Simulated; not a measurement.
HgBr:
```yaml
crystal:
  lattice:
    - [-2.33390, 2.33390, 5.63191]
    - [2.33390, -2.33390, 5.63191]
    - [2.33390, 2.33390, -5.63191]
  atoms:
    - { symbol: Hg, position: [0.88548, 0.88548, 0.00000] }
    - { symbol: Hg, position: [0.11452, 0.11452, 0.00000] }
    - { symbol: Br, position: [0.65668, 0.65668, 0.00000] }
    - { symbol: Br, position: [0.34332, 0.34332, 0.00000] }
```

Cartesian axes are those of the cell as given.

Problem. Give the high-frequency dielectric tensor and the Born effective charge tensors of the independent atoms from DFPT, DFT-r²SCAN+D4 with PAW potentials.

Solution. 
ε∞:
```
4.38  0.00  0.00
0.00  4.38  0.00
0.00  0.00  8.07
```
Z* of atom 1 (Hg), rows: field, columns: displacement, in e:
```
1.35  0.00  0.00
0.00  1.35  0.00
0.00  0.00  2.53
```
Z* of atom 3 (Br), rows: field, columns: displacement, in e:
```
-1.35   0.00   0.00
 0.00  -1.35   0.00
 0.00   0.00  -2.53
```

Static charges for comparison (Bader): Hg1 +0.45, Br3 -0.45 e. Born charges measure polarisation by displacement and can exceed these by far.

Space group I4/mmm. The workflow started from a Materials Project entry (that database holds measured and hypothetical structures alike); the Crystallography Open Database files this formula in space group No. 139, but the cells were not matched. Its standing as an ambient phase is unchecked. The r²SCAN+D4 relaxation kept the symmetry of its start; of distortions, only those at the zone centre were tested. Spin–orbit coupling is left out wherever it is not named.

Potentials: the later of the program's two PAW sets.
